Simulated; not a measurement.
How far is this B3C from the hull?

Theory: DFT PBE, scalar-relativistic, plane waves, PAW. All cells share a 420 eV cutoff and Γ-centred k meshes spaced at most about 0.3 Å⁻¹ (about 0.25 or finer for metals, 2π included). No spin polarisation.

Formation energies are uncorrected and refer to the elements' standard structures at the same level.

All energies are static (0 K, no zero-point motion). In B3C Fm-3m an odd number of electrons in the primitive cell allows no gap without spin; a larger cell or a magnetic state could open one. The reference form of C is held partly by dispersion forces, which this level lacks.

The competitors are the elements and 3 reference phases of this chemical system (from databases or known types: B13C2, B4C, B6C), relaxed at the same level; other known phases may be missing.

The candidate was reached from: random cell.

```
CELL_PARAMETERS angstrom
0.00000 2.34673 2.34673
2.34673 0.00000 2.34673
2.34673 2.34673 0.00000
ATOMIC_POSITIONS crystal
B 0.50000 0.50000 0.50000
B 0.25000 0.25000 0.25000
B 0.75000 0.75000 0.75000
C 0.00000 0.00000 0.00000
```

The lowest competing mixture at this composition:

```
phase  space group             source  share of atoms  ΔE_f (eV/atom)
    C            -            element          0.0625         -0.0002
  B4C   Cm (No. 8)  Materials Project          0.9375          -0.100
```

The lowest database cell of C (-0.0002) lies slightly below the reference, hence the non-zero entry.

Task: What are the hull's energy here, the candidate's formation energy and its margin?

Result: The hull lies at -0.094 eV/atom, the weighted sum of the last column. The candidate has 2.410 eV/atom, which is 2.50 eV/atom above it. The candidate matches no cell in the subsets of the Crystallography Open Database and the Materials Project at hand. The margin is far too high for a likely synthesis. It has the BiF3 (D0_3) type.
